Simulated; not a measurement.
## Symmetry broken, then relaxed in Al2Pd

These are results of DFT PBEsol, scalar-relativistic, plane waves, PAW, not measurements. The runs took a 420 eV cutoff, a Γ-centred 10×10×10 mesh and Gaussian smearing (0.15 eV). No spin polarisation. Energies are free energies at this smearing, counted from the undisturbed cell; pressure is positive in compression.

Zero of the scan (relaxed at this level; it needn't be the usual structure):

```
Al Pd
1.0
     0.00000    2.94369    2.94369
     2.94369    0.00000    2.94369
     2.94369    2.94369    0.00000
Al Pd
2 1
Cartesian
  1.4718 1.4718 1.4718
  4.4155 4.4155 4.4155
  0.0000 0.0000 0.0000
```

The atoms are displaced (Å, in the unstrained cell):

| atom | ux | uy | uz |
| --- | --- | --- | --- |
| Al1 | -0.009 | 0.025 | 0.020 |
| Al2 | -0.009 | 0.025 | 0.020 |
| Pd3 | 0.018 | -0.050 | -0.041 |

Cell and atoms are then relaxed.

Question: Does the relaxation return to the undisturbed structure?

Answer: Yes (up to a choice of domain or origin): same space group and volume, and an energy 0.0 meV/atom from it. The disturbance itself cost 13.0 meV/atom. The final space group reads Fm-3m (tolerance 0.05 Å) and the volume changes by 0.09 %.

Final structure:

```
Al Pd
1.0
     0.00047    2.94324    2.94382
     2.94562   -0.00032    2.94461
     2.94566    2.94407   -0.00037
Al Pd
2 1
Direct
  0.24997 0.25002 0.25002
  0.75005 0.74998 0.74997
  0.99998 0.00000 0.00001
```

The relaxation, step by step (energy from the first step; small jumps at an unchanged geometry come where the plane waves are selected anew for the new cell):

```tsv
step	ΔE (meV/atom)	largest force component (eV/Å)	pressure (GPa)
1	0.0	0.584	0.47
2	-9.9	0.283	0.30
3	-13.0	0.002	-0.06
4	-13.0	0.002	-0.06
```

Frames along the relaxation (Å, eV/Å):

```xyz
3
Lattice="0.000 2.944 2.944 2.944 0.000 2.944 2.944 2.944 0.000" Properties=species:S:1:pos:R:3:forces:R:3 pbc="T T T" step=1
Al    1.463    1.497    1.492    0.167   -0.314   -0.269
Al    4.407    4.440    4.436    0.043   -0.270   -0.216
Pd    0.018   -0.050   -0.041   -0.209    0.584    0.485
3
Lattice="0.003 2.937 2.938 2.945 -0.002 2.944 2.945 2.943 -0.003" Properties=species:S:1:pos:R:3:forces:R:3 pbc="T T T" step=2
Al    1.469    1.482    1.480    0.085   -0.154   -0.132
Al    4.416    4.421    4.419    0.017   -0.130   -0.103
Pd    0.008   -0.024   -0.020   -0.102    0.283    0.236
3
Lattice="0.000 2.943 2.944 2.946 0.000 2.945 2.946 2.944 0.000" Properties=species:S:1:pos:R:3:forces:R:3 pbc="T T T" step=3
Al    1.473    1.472    1.472    0.002   -0.001   -0.001
Al    4.419    4.415    4.416   -0.001    0.000    0.000
Pd    0.000    0.000    0.000    0.000    0.001    0.001
3
Lattice="0.000 2.943 2.944 2.946 0.000 2.945 2.946 2.944 0.000" Properties=species:S:1:pos:R:3:forces:R:3 pbc="T T T" step=4
Al    1.473    1.472    1.472    0.002   -0.001   -0.001
Al    4.419    4.415    4.416   -0.001    0.000    0.000
Pd    0.000    0.000    0.000    0.000    0.001    0.001
```

Cost: 3 runs of about 2.5 core-minutes in all, on Arm Neoverse V2 (shared hosts).